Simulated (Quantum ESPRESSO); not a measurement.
Field gradients of Na₂AlBH₈ from a PBE PAW density (pw.x of a modified build of Quantum ESPRESSO, JTH datasets) with the all-electron reconstruction of Petrilli and co-workers, 30 Ha, k-mesh 5×5×4 through Γ:

```xyz
12
Lattice="4.7995 0.0000 0.0000 0.0000 4.7995 0.0000 0.0000 0.0000 6.1812" Properties=species:S:1:pos:R:3 pbc="T T T"
Na     2.3998     2.3998     3.0906
Na     0.0000     0.0000     0.0000
Al     2.3998     2.3998     0.0000
B      0.0000     0.0000     3.0906
H      1.5153     3.3546     5.2146
H      3.3546     3.2842     0.9666
H      3.2842     1.4449     5.2146
H      1.4449     1.5153     0.9666
H      4.0960     4.0770     3.8038
H      0.7225     4.0960     2.3774
H      0.7035     0.7225     3.8038
H      4.0770     0.7035     2.3774
```
The cell was made here from a computed Materials Project entry: one of 2 B replaced by Al, cell and atoms relaxed (PBE without dispersion, pw.x of Quantum ESPRESSO, symmetry kept). The parent is NaBH4 in P4₂/nmc; whether this form has been observed was not checked. The swapped cell is a model, not a known phase. Stability against distortions was not tested.

Vzz is the sum of three terms, each taken along its main axis: the smooth valence density, the ions (nucleus and frozen core) with the augmentation charges of all other spheres, and the all-electron minus smooth density in the atom's own sphere. The split hangs on the datasets.  Cores are frozen. Against all-electron runs on small test molecules, this scheme's |Vzz| missed by −7 % on Al, −3 to +1 % on H. Na had no test against all-electron runs.

| site | smooth valence density | ions and other spheres | own sphere | Vzz (a.u.) |
|---|---|---|---|---|
| Na1 (atom 1) | -0.017 | 0.017 | ___ | ___ |
| Na2 (atom 2) | -0.044 | 0.040 | ___ | ___ |
| Al (atom 3) | -0.044 | 0.039 | ___ | ___ |
| H1 (atoms 5, 6, 7, 8) | -0.103 | 0.192 | ___ | ___ |
| H2 (atoms 9, 10, 11, 12) | -0.305 | 0.485 | ___ | ___ |

Q: Fill in the missing entries.

A: 
- Na1 (atom 1), own sphere: -0.033
- Na1 (atom 1), Vzz (a.u.): -0.033
- Na2 (atom 2), own sphere: -0.018
- Na2 (atom 2), Vzz (a.u.): -0.023
- Al (atom 3), own sphere: -0.047
- Al (atom 3), Vzz (a.u.): -0.052
- H1 (atoms 5, 6, 7, 8), own sphere: 0.000
- H1 (atoms 5, 6, 7, 8), Vzz (a.u.): 0.089
- H2 (atoms 9, 10, 11, 12), own sphere: -0.001
- H2 (atoms 9, 10, 11, 12), Vzz (a.u.): 0.180
